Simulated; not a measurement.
RbSr3 under strains and displacements

All numbers below come from an electronic-structure code, DFT PBE, scalar-relativistic, plane waves, PAW.

Plane waves to 420 eV, a k mesh through Γ of 10×10×10 on the computed 4-atom cell and Gaussian smearing (0.10 eV); no spin polarisation.

Reference cell:

```
CELL_PARAMETERS angstrom
-3.09065 3.09065 6.37601
3.09065 -3.09065 6.37601
3.09065 3.09065 -6.37601
ATOMIC_POSITIONS crystal
Rb 0.00000 0.00000 0.00000
Sr 0.75000 0.25000 0.50000
Sr 0.25000 0.75000 0.50000
Sr 0.50000 0.50000 0.00000
```

Each variant moves atoms of this cell by the vectors given, if any (Å), and then applies a symmetric strain (tensor components, Cartesian axes). The reference cell isn't relaxed at this level. Energies are per atom at zero smearing, counted from the lowest variant. Pressure is positive in compression.

1. strain (xx yy zz yz xz xy, %) -0.61 -0.61 -3.62 0.00 0.00 0.00
2. strain (xx yy zz yz xz xy, %) -5.41 -5.41 3.59 0.00 0.00 0.00
3. strain (xx yy zz yz xz xy, %) 0.69 0.69 9.69 0.00 0.00 0.00

```json
{"variant": "1", "ΔE (meV/atom)": "0.0", "P (GPa)": "0.44", "space group": "I4/mmm"}
{"variant": "2", "ΔE (meV/atom)": "14.7", "P (GPa)": "0.71", "space group": "I4/mmm"}
{"variant": "3", "ΔE (meV/atom)": "23.2", "P (GPa)": "-0.76", "space group": "I4/mmm"}
```

Cost: 3 timed runs behind this (PBE single point; inputs of 4 atoms) needed 15 to 18 s of wall time each, on one thread (processor not recorded). Launch command: `dft run input.yaml --threads 1 --pin off --max-ram 1331MiB --backend cpu --events-out ev --progress --plain --runs-dir out`. The program was a development build.
